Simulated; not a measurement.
**How far is this InP from the hull?**

Method: DFT PBE+D3(BJ), scalar-relativistic, plane waves, PAW. Settings: cutoff 420 eV, Γ-centred meshes spaced at most about 0.3 Å⁻¹ (2π included), Gaussian smearing. No spin polarisation.

Formation energies are uncorrected and refer to the elements' standard structures at the same level. The references include black phosphorus.

These are static total energies at zero pressure.

The competitors are the elements and 2 reference phases of this chemical system (from databases or known types: InP, InP3), relaxed at the same level; other known phases may be missing.

The candidate was reached from: sheets of the CuP type as a bilayer. The sheet is periodic along a and b; c holds vacuum.

```
In P
1.0
     4.23481    0.00000    0.00000
    -2.11741    3.66745    0.00000
     0.00000    0.00000   31.36000
In P
2 2
Direct
  0.00000 0.00000 0.25182
  0.66667 0.33333 0.32216
  0.66667 0.33333 0.22940
  0.00000 0.00000 0.34458
```

Q: Where does it stand against these competitors?

A: Not the lowest form: another structure of the same formula lies lower. Its formation energy is 0.162 eV/atom. The lowest competing phase at this composition is this:

```tsv
phase	space group	source	share of atoms	ΔE_f (eV/atom)
InP	F-43m (No. 216)	Materials Project	1.0000	-0.198
```

The candidate lies 0.36 eV/atom above this phase. The rivals are bulk phases, so the margin includes the cost of making a free sheet.
